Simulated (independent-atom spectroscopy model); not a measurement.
# X-ray reflectivity of CuO / Al₂O₃ / InP

Model calculation of the specular X-ray reflectivity by Parratt recursion with Névot-Croce roughness and Henke factors; no beam divergence or background; θ is the grazing angle of incidence, not 2θ. Photon energy 8047.8 eV; layers from the top.

```tsv
layer	density (g/cm³)	thickness (nm)	roughness of its top (nm)
CuO	6.18	15.3	0.58
Al₂O₃	3.9	15	0.94
InP	4.81	substrate	0.27
```

(θ (°), log₁₀ R): (0.080, 0.00), (0.110, -0.01), (0.140, -0.01), (0.170, -0.01), (0.200, -0.01), (0.230, -0.02), (0.260, -0.02), (0.290, -0.03), (0.320, -0.15), (0.350, -0.27), (0.380, -0.65), (0.410, -1.23), (0.440, -1.58), (0.470, -1.77), (0.500, -1.68), (0.530, -1.59), (0.560, -1.69), (0.590, -1.97), (0.620, -2.34), (0.650, -2.50), (0.680, -2.55), (0.710, -2.64), (0.740, -2.64), (0.770, -2.55), (0.800, -2.54), (0.830, -2.69), (0.860, -2.97), (0.890, -3.23), (0.920, -3.24), (0.950, -3.24), (0.980, -3.34), (1.010, -3.38), (1.040, -3.30), (1.070, -3.27), (1.100, -3.38), (1.130, -3.64), (1.160, -3.87), (1.190, -3.86), (1.220, -3.81), (1.250, -3.91)

The reflectivity stays below one half from 0.38° on. Away from its ends the grid shows 4 minima deeper than 0.02 in log₁₀ R, and log₁₀ R is -3.9 at 1.25°.
